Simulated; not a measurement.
BeSnN2 (R-3m), relaxed and computed with several functionals (plane waves, PAW).

```csv
functional,a (Å),c (Å),V (Å³/atom),gap (eV),ΔH_f (eV/atom),electron conductivity mass (mₑ)
LDA,3.016,14.261,9.36,1.71,-0.06,0.40
r²SCAN+D4,[?],[?],[?],[?],[?],[?]
PBE+D3(BJ),3.040,14.364,9.58,1.62,0.15,0.39
```

Q: Some entries are withheld; supply them.

A: 
- r²SCAN+D4, a (Å): 3.036
- r²SCAN+D4, c (Å): 14.369
- r²SCAN+D4, V (Å³/atom): 9.56
- r²SCAN+D4, gap (eV): 2.31
- r²SCAN+D4, ΔH_f (eV/atom): 0.04
- r²SCAN+D4, electron conductivity mass (mₑ): 0.39

Typed or built starts, not in the databases checked: BeSnN2, R-3m (Be on 3a, Sn on 3b, N on 6c). Weakly bound layers, chains or molecules computed without a dispersion correction, so cells and soft constants are ill determined: BeSnN2, R-3m (Be on 3a, Sn on 3b, N on 6c) with LDA. Unstable at this level: BeSnN2, R-3m (Be on 3a, Sn on 3b, N on 6c) with LDA. All cells were relaxed under the symmetry of their starts (and spin orders); stability against distortions was not tested throughout. Spin–orbit coupling is left out wherever it is not named.

Potentials: the earlier of the program's two PAW sets. The files were generated under PBE; for other functionals the program regenerates the frozen cores, and for LDA and PBEsol the local potential too.

The program is a plane-wave DFT code.

Formation energies count from the lowest solids of the elements computed at the same level, not from gases.
